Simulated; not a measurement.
TiO$_{2}$:
Space group I4₁/amd, origin choice 1 (No. 141); a = b = 3.769 Å, c = 9.561 Å, α = β = γ = 90.00°

| atom | site | symmetry | x | y | z |
|---|---|---|---|---|---|
| Ti | 4a | -4m2 | 0.0000 | 0.0000 | 0.0000 |
| O | 8e | 2mm. | 0.0000 | 0.0000 | 0.2074 |
(The calculation used a cell of 6 atoms; values per cell refer to that cell.)

Relaxed with PBEsol.

**Question.** Which orbitals make up the states near the band edges in plane-wave PAW PBEsol?

**Answer.** Top 1 eV of the valence band: O 2p 93 %. Bottom 1 eV of the conduction band: Ti 3d 93 %, O 2p 6 %. Projections are on Löwdin-orthogonalised atomic valence shells; empty p or d shells of many metals are not among them.

**Question.** Tabulate the density of states.

**Answer.** States/eV per cell of 6 atoms, in 0.25 eV bins, energy from the valence-band maximum.

| E (eV) | total | O 2p | Ti 3d | O 2s |
|---|---|---|---|---|
| -4.95 | 0.00 | 0.00 | 0.00 | 0.00 |
| -4.70 | 5.84 | 4.14 | 1.29 | 0.02 |
| -4.45 | 4.25 | 2.96 | 1.09 | 0.02 |
| -4.20 | 4.91 | 3.48 | 1.23 | 0.03 |
| -3.95 | 7.16 | 5.08 | 1.85 | 0.03 |
| -3.70 | 7.85 | 5.75 | 1.87 | 0.04 |
| -3.45 | 5.03 | 3.79 | 1.07 | 0.04 |
| -3.20 | 3.68 | 2.63 | 0.96 | 0.03 |
| -2.95 | 3.50 | 2.59 | 0.80 | 0.04 |
| -2.70 | 4.64 | 3.54 | 0.95 | 0.05 |
| -2.45 | 4.55 | 3.57 | 0.85 | 0.04 |
| -2.20 | 5.83 | 4.70 | 0.97 | 0.05 |
| -1.95 | 4.58 | 3.76 | 0.66 | 0.04 |
| -1.70 | 3.91 | 3.32 | 0.43 | 0.04 |
| -1.45 | 4.27 | 3.72 | 0.38 | 0.04 |
| -1.20 | 4.13 | 3.65 | 0.34 | 0.02 |
| -0.95 | 5.86 | 5.29 | 0.42 | 0.02 |
| -0.70 | 7.33 | 6.84 | 0.35 | 0.03 |
| -0.45 | 5.23 | 4.93 | 0.22 | 0.02 |
| -0.20 | 3.27 | 3.10 | 0.13 | 0.00 |
| 0.05 | 0.18 | 0.17 | 0.00 | 0.00 |
| 0.30 | 0.00 | 0.00 | 0.00 | 0.00 |
| 0.55 | 0.00 | 0.00 | 0.00 | 0.00 |
| 0.80 | 0.00 | 0.00 | 0.00 | 0.00 |
| 1.05 | 0.00 | 0.00 | 0.00 | 0.00 |
| 1.30 | 0.00 | 0.00 | 0.00 | 0.00 |
| 1.55 | 0.00 | 0.00 | 0.00 | 0.00 |
| 1.80 | 0.00 | 0.00 | 0.00 | 0.00 |
| 2.05 | 0.00 | 0.00 | 0.00 | 0.00 |
| 2.30 | 0.18 | 0.01 | 0.18 | 0.00 |
| 2.55 | 0.51 | 0.03 | 0.48 | 0.00 |
| 2.80 | 1.40 | 0.09 | 1.29 | 0.00 |
| 3.05 | 5.13 | 0.32 | 4.70 | 0.05 |
| 3.30 | 8.12 | 0.68 | 7.19 | 0.10 |
| 3.55 | 9.94 | 1.08 | 8.56 | 0.10 |
| 3.80 | 8.88 | 1.48 | 7.13 | 0.09 |
| 4.05 | 3.10 | 0.70 | 2.30 | 0.03 |
| 4.30 | 4.87 | 1.25 | 3.46 | 0.04 |
| 4.55 | 3.98 | 1.05 | 2.77 | 0.02 |
| 4.80 | 1.69 | 0.47 | 1.12 | 0.00 |
| 5.05 | 0.40 | 0.07 | 0.28 | 0.03 |
| 5.30 | 1.23 | 0.09 | 0.92 | 0.17 |
| 5.55 | 2.82 | 0.32 | 2.06 | 0.33 |
| 5.80 | 2.75 | 0.44 | 1.94 | 0.26 |
| 6.05 | 3.33 | 0.67 | 2.29 | 0.25 |
| 6.30 | 3.83 | 0.89 | 2.58 | 0.23 |
| 6.55 | 4.22 | 1.12 | 2.71 | 0.21 |
| 6.80 | 4.10 | 1.19 | 2.55 | 0.16 |

Space group I4_1/amd (anatase). The cell was relaxed with PBEsol under the symmetry of its start. The run is not spin-polarised.

Potentials: the earlier of the program's two PAW sets. The files were generated under PBE; for other functionals the program regenerates the frozen cores, and for LDA and PBEsol the local potential too.
